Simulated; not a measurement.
## fluorite-structured LuTe2

Method: PBE, scalar-relativistic; no spin polarisation; PAW, 420 eV, 8×8×8 k-mesh, Gaussian smearing of 0.05 eV. The datasets are the program's generated set soft_2.

```
CELL_PARAMETERS angstrom
0.00000 3.65593 3.65593
3.65593 0.00000 3.65593
3.65593 3.65593 0.00000
ATOMIC_POSITIONS crystal
Lu 0.00000 0.00000 0.00000
Te 0.25000 0.25000 0.25000
Te 0.75000 0.75000 0.75000
```

The start was a prototype's sites filled with these elements, not a measured cell.

The run above is the reference. The same cell was run again with other input settings; several of them aren't fit for production, so the rows show the settings' effect and aren't properties of the material.

```tsv
keys changed	outcome	ΔE (meV/atom)	P (GPa)	gap on the mesh (eV)	cell moment (μB)	largest force component (eV/Å)	SCF iterations	rough core-seconds	new warnings
none (reference)	converged	0.0	0.0	metal	–	0.000	–	–	–
kpoints.mp_grid.grid: [8, 8, 8] → [12, 12, 12]	converged	0.2	0.0	metal	–	0.000	7	15	–
scf.n_extra_bands: 8	converged	0.0	0.0	metal	–	0.000	8	7	–
scf.n_extra_bands: 32; scf.lower_state_search: "light"	converged	0.0	0.0	metal	–	0.000	8	6	–
```

These changes also left energy (to 0.1 meV/atom), pressure, gap, moment and forces as in the reference: scf.occupations.method: "gaussian" → "fermi_dirac"; basis.xc_grid: 1.

ΔE is the energy with the smearing extrapolated to zero. It is left out where the change alters the Hamiltonian or the spin treatment. The varied runs start from atomic densities (corrected by the program's trained start where that serves), with the default search for lower states unless a row changes it.

**Question.** What happens with these changes: scf.occupations.width: 0.05 → null; scf.occupations.method: "gaussian" → "tetrahedron_uncorrected"; hamiltonian.xc: "pbe" → "lda"; scf.lower_state_search: "off"?

**Answer.** outcome converged, P (GPa) -3.8, gap on the mesh (eV) metal, largest force component (eV/Å) 0.000, SCF iterations 9, rough core-seconds 6, new warnings band table not solved further.

**Question.** What happens with these changes: hamiltonian.pseudopotentials: {"kind": "nc", "accuracy": "standard"}; scf.algorithm: "direct_min"?

**Answer.** outcome converged, P (GPa) -36.1, gap on the mesh (eV) metal, largest force component (eV/Å) 0.000, SCF iterations 8, rough core-seconds 30, new warnings cutoff below recommended.

Other pseudopotential files need their own cutoff; where it is too low, pressure and moments show the cutoff and not the files.

3 further runs (cut off, refused for memory, with changed atoms or starts, or in doubt) are left out.

Of the reference: Spin–orbit coupling, which matters for such heavy elements, is left out. The cell is a metal with an odd number of electrons, and spin polarisation wasn't tried.

Hardware for the timed runs behind this: 2 threads of Intel Xeon Platinum 8488C (Sapphire Rapids). The hosts were shared with other jobs. The program was a development build.
